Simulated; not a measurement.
Consider the following.

BN:
```cif
data_B2N2
_chemical_formula_sum 'B2 N2'
_space_group_name_H-M_alt 'P 1'
_space_group_IT_number 1
_cell_length_a 2.48324
_cell_length_b 2.48324
_cell_length_c 4.00409
_cell_angle_alpha 90.000
_cell_angle_beta 90.000
_cell_angle_gamma 120.000
loop_
_space_group_symop_operation_xyz
  'x, y, z'
loop_
_atom_site_label
_atom_site_type_symbol
_atom_site_fract_x
_atom_site_fract_y
_atom_site_fract_z
_atom_site_occupancy
B1 B 0.00000 0.00000 0.00000 1
B2 B 0.00000 0.00000 0.50000 1
N1 N 0.33333 0.66667 0.25000 1
N2 N 0.66667 0.33333 0.75000 1
```

This is the PBEsol-relaxed structure.

Task: All from PBEsol in a plane-wave PAW code, unless another level is named. Predict the hole effective mass.

Result: 0.22, 0.72, 1.4 mₑ (principal values).

Task: Give the smallest direct gap on the standard path.

Result: 5.42 eV.

Task: Predict the formation energy from the elements (no fitted shifts).

Result: 362 meV/atom.

Task: Next, the weight of the conduction-edge state by species (Voronoi cells)?

Result: B 81 %, N 19 %.

Task: And the conduction-band minimum?

Result: at K (2 equivalent valleys).

Space group P6_3/mmc (NiAs type). The cell is a constructed one: a structure type filled with these elements. Its sites differ from those of the usual phase in this space group: another stacking or structure type. Symmetry was held in the PBEsol relaxation. At this level the phase is dynamically unstable (imaginary phonons). Its formation energy is positive at this level, so the cell may be metastable or incomplete. The references are the lowest solids computed at this level, not always the standard phases (solids in place of the gases).

Potentials: the later of the program's two PAW sets.
